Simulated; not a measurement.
CuI (space group P-3m1)

```yaml
crystal:
  lattice:
    - [4.09489, 0.00000, 0.00000]
    - [-2.04744, 3.54628, 0.00000]
    - [0.00000, 0.00000, 7.21200]
  atoms:
    - { symbol: Cu, position: [0.66667, 0.33333, 0.59259] }
    - { symbol: Cu, position: [0.33333, 0.66667, 0.40741] }
    - { symbol: I, position: [0.33333, 0.66667, 0.76439] }
    - { symbol: I, position: [0.66667, 0.33333, 0.23561] }
```

The slice is a (0001) plane (indices of the conventional cell) through the point (0.333, 0.667, 0.764) (fractional), spanned by u = [110] and v = [1 -1 0] in vectors of this cell: u (4.09 Å) and v (7.09 Å, at 90° to u). It covers one period; positions are fractions (u, v).

All values below come from r2SCAN+rVV10 (plane waves to 500 eV, PAW, scalar-relativistic). k mesh 9×9×5. Inside the PAW spheres the values are not all-electron values, and peaks at nuclei hang on which shells count as valence. CuI is run without spin polarisation. CuI was relaxed with its symmetry unable to fall. Spin-orbit coupling is left out, though I is heavy. This structure of CuI comes from the Materials Project and wasn't matched to a measured cell, so whether it has been observed is unchecked; the measured ambient cells at hand have space group No. 156 or 216.

Q: Predict the map of the density of the highest valence band (whole band, smooth part) on the slice.

A: 
```
|00004488663311000000113366884400|
|33447788552200000000002255887744|
|88998866331100000000001133668899|
|99886644110000000000000011446688|
|55553322000000000000000000223355|
|22221111000000000000000000111122|
|11110000000000000000000000000011|
|00000000000000001100000000000000|
|00000000112222333333222211000000|
|00000011334466777777664433110000|
|00001122558899887788998855221100|
|00001144779988443344889977441100|
|00002244889944000000449988442200|
|00001144888833000000338888441100|
|00001133668844000000448866331100|
|00000022558877443344778855220000|
|00000011336688998899886633110000|
|00000000114466889988664411000000|
|00000000002233555555332200000000|
|00000000001111222222111100000000|
|00000000000000111111000000000000|
|11000000000000000000000000000000|
|33332222110000000000000011222233|
|77776644331100000000001133446677|
|77889988552211000000112255889988|
|33448899774411000000114477998844|
|00004499884422000000224488994400|
|00003388884411000000114488883300|
```
Scale: ten equal steps from 0.000 (start of '0') to 0.056 (end of '9'), in the order '0123456789'. Values: density of the highest valence band (whole band, smooth part) in e/Å³. The map has 16 points along u (two characters each, u = 0 at the left) and 28 along v (v = 0 in the bottom row).
